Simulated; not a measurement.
Sc₂Si₂O₇:
Space group C2/m (No. 12); a = 6.479 Å, b = 8.489 Å, c = 4.695 Å, α = 90.00°, β = 102.66°, γ = 90.00°

```csv
atom,site,symmetry,x,y,z
Sc,4g,2,0.0000,0.3095,0.0000
Si,4i,m,0.2261,0.0000,0.4073
O,8j,1,0.2364,0.1588,0.2119
O,2c,2/m,0.5000,0.5000,0.5000
O,4i,m,0.1031,0.5000,0.2786
```
(The calculation used a cell of 11 atoms; values per cell refer to that cell.)

Relaxed with PBEsol.

Problem. Decompose the optical modes at the zone centre into irreducible representations, and say which are infrared and Raman allowed.

Solution. Point group 2/m: Γ_opt = 8Ag + 6Au + 7Bg + 9Bu. Infrared: Au, Bu. Raman: Ag, Bg.

Problem. Assign frequencies (DFPT, the unnamed program at the PBEsol level (PAW); without the LO–TO term).

Solution. Au 136, Bu 156, Bg 179, Bg 193, Au 239, Ag 242, Bu 260, Bg 269, Bu 305, Ag 332, Bu 348, Au 361, Ag 370, Bg 381, Bg 417, Ag 433, Au 467, Bu 477, Bu 484, Ag 486, Bg 524, Au 569, Ag 662, Bu 819, Au 859, Bu 866, Bg 904, Ag 905, Ag 914, Bu 1128 cm⁻¹.

Subscripts of B labels follow the axes of the standard setting.

The first step of the workflow began from a Materials Project structure, measured or hypothetical; the Crystallography Open Database files this formula in space group No. 12, but the cells were not matched. Whether it is the stable phase at ambient conditions was not checked. Symmetry was held in the PBEsol relaxation; its stability against distortions is not shown here. The run is not spin-polarised.

Potentials: the later of the program's two PAW sets.
